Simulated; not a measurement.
Simulated powder pattern, Mo Kα, λ = 0.71073 Å (kinematic, ideal powder, no thermal factors, no anomalous dispersion; the 30 strongest lines at most, above 1 %, up to 2θ = 45°):

```
2θ (°)  I/Imax (%)
------  ----------
6.02            39
12.06           44
13.44          100
14.62           66
17.05           81
18.13           25
18.96          100
20.82           88
20.85           94
21.80           25
24.15           33
27.08          9.8
27.14           23
28.35           21
28.41           16
28.84           19
30.37           11
30.45           12
31.95           17
32.12           50
33.34           27
33.70           21
36.45          9.7
37.96           15
39.23           11
39.59           10
40.02           14
40.57           11
42.43          8.1
44.43          9.4
```

The pattern belongs to a structure relaxed with DFT-PBEsol with PAW potentials.

### Question
Which of these materials gives this?
(A) AlBRu, Cmcm (Al on 4c, B on 4c, Ru on 4c)
(B) BAs, zinc blende
(C) AlRu, CsCl type
(D) SiB2Mo2, Cmmm (Si on 2a, Mo on 4j, B on 4i)

### Answer
A, AlBRu, Cmcm (Al on 4c, B on 4c, Ru on 4c)

### Question
Give the lattice parameters.

### Answer
a = 2.854 Å, b = 13.534 Å, c = 3.397 Å.

The start of the workflow was typed in or built on a structure type; neither database checked (COD, Materials Project) lists it. Whether it is the stable phase at ambient conditions was not checked. The PBEsol relaxation kept the symmetry of its start; its stability against distortions is not shown here. No spin polarisation was allowed.

Potentials: the earlier of the program's two PAW sets. The files were generated under PBE; for other functionals the program regenerates the frozen cores, and for LDA and PBEsol the local potential too.
